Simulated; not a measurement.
Input:

Input:
```yaml
crystal:
  lattice:
    - [3.1560203297, 0.0, 0.0]
    - [0.0, 3.1560203297, 0.0]
    - [0.0, 0.0, 4.4531244012]
  atoms:
    - { symbol: Si, position: [0.0, 0.0, 0.0] }
    - { symbol: C, position: [0.5, 0.0, 0.2363458689] }
    - { symbol: Ge, position: [0.5, 0.5, 0.5] }
    - { symbol: C, position: [0.0, 0.5, 0.7636541311] }
kpoints:
  mp_grid: { grid: [9, 9, 6] }
hamiltonian:
  xc: pbesol
  pseudopotentials: { paw: { folder: ./paw }, kind: paw }
scf:
  occupations: { method: fixed }
dielectric: { raman: true }
```

Output (shortened):

```
Pseudopotential: Si, paw, valence charge 4
Pseudopotential: C, paw, valence charge 4
Pseudopotential: Ge, paw, valence charge 14
Functional definition: PBEsol
Crystal: 4 atoms, lattice volume = 44.355 Å³
Basis set: ecut = 420 eV, 855 PW (Γ), exchange–correlation on 48×48×60 points (8 copies of the dense FFT grid, shifted against one another)
Bands: 17, of which v1, the nominal top of the filled ones, is band 13 counted from 1 (12 counted from 0)
Symmetry: 8 space group operations
k-points: 140 of 486 (irreducible under 2 space group operations, time reversal used)
SCF iter   1: F=—  HF=-5370.500893 eV  |F-HF|=—  |Δ(HF+E_count)|=         —  Δρ=1.21e-1  dr2=7.81e0  ethr=3.10e-3  ⟨swp⟩=4.1  Hψ=11228  notcnv=0  defer=260
preconditioner: auto → none
SCF iter   2: F=—  HF=-5368.318373 eV  |F-HF|=—  |Δ(HF+E_count)|=    2.18e0  Δρ=4.70e-2  dr2=7.06e-1  ethr=3.10e-3  ⟨swp⟩=3.5  Hψ=5534  notcnv=0  defer=280
SCF iter   3: F=—  HF=-5368.132427 eV  |F-HF|=—  |Δ(HF+E_count)|=   1.86e-1  Δρ=1.80e-2  dr2=7.50e-2  ethr=2.71e-3  ⟨swp⟩=2.3  Hψ=4114  notcnv=0  defer=262
SCF iter   4: F=—  HF=-5368.129336 eV  |F-HF|=—  |Δ(HF+E_count)|=   3.09e-3  Δρ=4.44e-3  dr2=1.32e-2  ethr=2.88e-4  ⟨swp⟩=2.3  Hψ=4499  notcnv=0  defer=280
SCF iter   5: F=—  HF=-5368.123644 eV  |F-HF|=—  |Δ(HF+E_count)|=   5.69e-3  Δρ=7.53e-4  dr2=9.03e-5  ethr=5.08e-5  ⟨swp⟩=2.5  Hψ=4599  notcnv=0  defer=280
SCF iter   6: F=—  HF=-5368.123652 eV  |F-HF|=—  |Δ(HF+E_count)|=   7.57e-6  Δρ=2.45e-4  dr2=9.73e-6  ethr=3.47e-7  ⟨swp⟩=2.0  Hψ=4293  notcnv=0  defer=279
SCF iter   7: F=—  HF=-5368.123658 eV  |F-HF|=—  |Δ(HF+E_count)|=   6.16e-6  Δρ=3.68e-5  dr2=4.56e-7  ethr=3.74e-8  ⟨swp⟩=2.1  Hψ=3277  notcnv=0  defer=18
SCF iter   8: F=—  HF=-5368.123658 eV  |F-HF|=—  |Δ(HF+E_count)|=   9.38e-8  Δρ=6.31e-6  dr2=8.83e-9  ethr=1.76e-9  ⟨swp⟩=3.0  Hψ=4212  notcnv=0  defer=6
SCF iter  10: F=-5368.123658 eV  HF=-5368.123658 eV  |F-HF|=9.09e-13  |Δ(HF+E_count)|=  1.73e-11  Δρ=8.65e-8  dr2=1.80e-12  ethr=1.00e-12  ⟨swp⟩=4.6  Hψ=8611  notcnv=0
SCF 1 converged in 10 iterations: F = -5368.123658 eV  dr2 = 1.80e-12
NSCF: frozen V_eff on 6 k-points
DFPT response loops at Γ: preconditioner auto → Resta (q_TF=auto, 2.496 Å⁻¹)  ε∞=6.3 (no band partly filled) …
── the response to a field inside a basis, on 14×14×10 k-points: an SCF that follows is theirs, and a resumed run solves both again ──
Crystal: 4 atoms, lattice volume = 44.355 Å³
Bands: 14, of which v1, the nominal top of the filled ones, is band 13 counted from 1 (12 counted from 0)
k-points: 140 of 1960 (time reversal used)
SCF iter   1: F=—  HF=-5368.120854 eV  |F-HF|=—  |Δ(HF+E_count)|=         —  Δρ=1.75e-4  dr2=2.37e-6  ethr=1.00e-1
preconditioner: auto → none
SCF iter   2: F=—  HF=-5368.120857 eV  |F-HF|=—  |Δ(HF+E_count)|=   2.19e-6  Δρ=9.50e-5  dr2=8.46e-7  ethr=9.11e-9
SCF iter   3: F=—  HF=-5368.120858 eV  |F-HF|=—  |Δ(HF+E_count)|=   1.00e-6  Δρ=1.75e-5  dr2=4.61e-8  ethr=3.26e-9
SCF iter   4: F=—  HF=-5368.120858 eV  |F-HF|=—  |Δ(HF+E_count)|=   5.02e-9  Δρ=3.57e-6  dr2=6.71e-9  ethr=1.77e-10
SCF iter   5: F=—  HF=-5368.120858 eV  |F-HF|=—  |Δ(HF+E_count)|=   1.59e-9  Δρ=1.06e-6  dr2=2.83e-10  ethr=2.58e-11
SCF iter   6: F=-5368.120858 eV  HF=-5368.120858 eV  |F-HF|=1.09e-11  |Δ(HF+E_count)|=  3.55e-11  Δρ=1.98e-7  dr2=1.84e-11  ethr=1.09e-12
SCF 1 converged in 6 iterations: F = -5368.120858 eV  dr2 = 1.84e-11
DFPT response loops at Γ: preconditioner auto → Resta (q_TF=auto, 2.496 Å⁻¹)  ε∞=6.1 (no band partly filled) …
DFPT response loops at Γ: mixed as the last ones told, above
SCF converged after 10 iterations
Free energy (F): -5368.123658 eV
Harris-Foulkes:  -5368.123658 eV  (|F-HF|=9.09e-13)
Internal energy: -5368.123658 eV  (E = F + TS)
E sigma→0 (E₀):  -5368.123658 eV
Fermi energy:    10.424410 eV
--- Per-component energies (eV) ---
  E_band       = -66.881780
  E_kinetic    = 312.933318
  E_local      = -2404.478782  (includes V_loc(G=0)·N_el)
  E_nonlocal   = 291.518508
  E_hartree    = 1139.986327
  E_xc         = -222.709734
  E_vxc        = -231.795393  (∫ρ·V_xc dr)
  E_paw        = -2665.843040  (= ΣΔE_a)
  E_vpaw       = -315.032153  (= ΣTr[D̂ρ^β])
  E_aug_tail   = 0.000086  (compensation charges beyond the density's cutoff)
  E_ewald      = -1820.522041
  E_core_change = 0.991699  (= ΣΔE_core)
  E_smearing   =  0.000000  (= −TS)
  E_closure    =  0.000000  (closes the sum)
  Σ components = -5368.123658   (vs F -5368.123658, Δ=0.00e0)
  [band-id]    e_kinetic+e_local+e_nonlocal+2·e_hartree+e_vxc+e_vpaw+e_augmentation_tail = -66.881762   (vs E_band -66.881780, Δ=1.80e-5)
--- Band table (eV; the first three rows and the last of 140) ---
  k-point 0: bands = ["-13.6294", "-13.5361", "-13.5361", "-13.5086", "-13.4833", "-5.1861", "-0.0507", "2.0660", "6.9145", "6.9145", "10.0823", "10.4244", "10.4244", "12.1780", "14.0023", "15.1746", "17.0878"]
  k-point 1: bands = ["-13.6294", "-13.5363", "-13.5363", "-13.5079", "-13.4833", "-5.0084", "-1.0330", "3.1936", "7.0702", "7.0702", "9.6120", "10.0477", "10.0477", "12.2510", "14.3055", "15.6710", "16.5731"]
  k-point 2: bands = ["-13.6295", "-13.5367", "-13.5367", "-13.5065", "-13.4833", "-4.4802", "-2.4193", "4.9734", "7.5175", "7.5175", "8.4050", "9.2234", "9.2234", "12.8394", "15.0351", "15.3582", "16.4813"]
  k-point 139: bands = ["-13.5709", "-13.5704", "-13.5311", "-13.5011", "-13.4720", "-0.5096", "-0.0035", "2.0899", "2.8320", "5.8362", "6.5607", "6.7077", "7.1213", "12.6285", "12.7362", "14.5258", "15.8722"]
--- Dielectric response (ions clamped): 3 representative field directions + reference, inside a basis on a mesh of 1960 k-points (Σ response iterations 21) ---
  ε∞ (high-frequency dielectric tensor):
        7.581900     0.000000     0.000000
        0.000000     7.581900     0.000000
        0.000000     0.000000     7.633866
  Born effective charges Z* (e; rows j = field, columns β = displacement):
    site 0:
         2.72690    0.00000    0.00000
         0.00000    2.72690    0.00000
         0.00000    0.00000    2.81083
    site 1:
        -2.69375    0.00000    0.00000
         0.00000   -2.57340    0.00000
         0.00000    0.00000   -2.66874
    site 2:
         2.54025    0.00000    0.00000
         0.00000    2.54025    0.00000
         0.00000    0.00000    2.52666
    site 3:
        -2.57340    0.00000    0.00000
         0.00000   -2.69375    0.00000
         0.00000    0.00000   -2.66874
  Z* charge neutrality: 1.473e-3 e pre-enforcement
  solved inside a basis spanned on kpoints, on 14×14×10 k-points: ε∞ is read to err by 2.3e-2, Z* by 1.5e-2 e (field_mesh: kpoints solves on kpoints) …
  Raman tensors (in the event stream and the table raman_tensors.tsv) …
```

Cost: about 11 core-minutes (a rough figure) on shared cores.

Space group P-4m2. The start of the workflow was typed in or built on a structure type; neither database checked (COD, Materials Project) lists it. Its standing as an ambient phase is unchecked. The cell was relaxed with PBEsol under the symmetry of its start; of distortions, only those at the zone centre were tested. Spin–orbit coupling is left out wherever it is not named.

Potentials: the earlier of the program's two PAW sets. The files were generated under PBE; for other functionals the program regenerates the frozen cores, and for LDA and PBEsol the local potential too.

The program is a plane-wave DFT code.
